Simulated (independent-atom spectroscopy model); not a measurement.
Electron backscattering and penetration of GaP

Material: GaP, density 4.14 g/cm³ (nominal value). Monte Carlo simulation with 6000 electron tracks, free-atom Dirac elastic cross sections and the Joy-Luo stopping power; no straggling, secondaries or channelling.

Input settings:

```yaml
task: "sem"
elements: ["Ga", "P"]
counts: [1, 1]
density: 4.14   # g/cm^3
beam_energy: [3, 10, 25]   # keV
tilt: 0   # deg
```

Beam tilt 0° from the normal.

```tsv
beam (keV)	backscatter coefficient	mean exit energy / beam energy	depth holding 99 % of tracks (nm)	median deposition depth (nm)	radius holding 90 % of exits (nm)
3	0.28	0.67	100	33	55
10	0.27	0.68	700	230	380
25	0.28	0.68	3300	1000	1900
```

Run: 1.3 s of CPU time on 1 thread of Intel(R) Xeon(R) Processor @ 2.60GHz (shared host), peak memory 0.87 GiB.
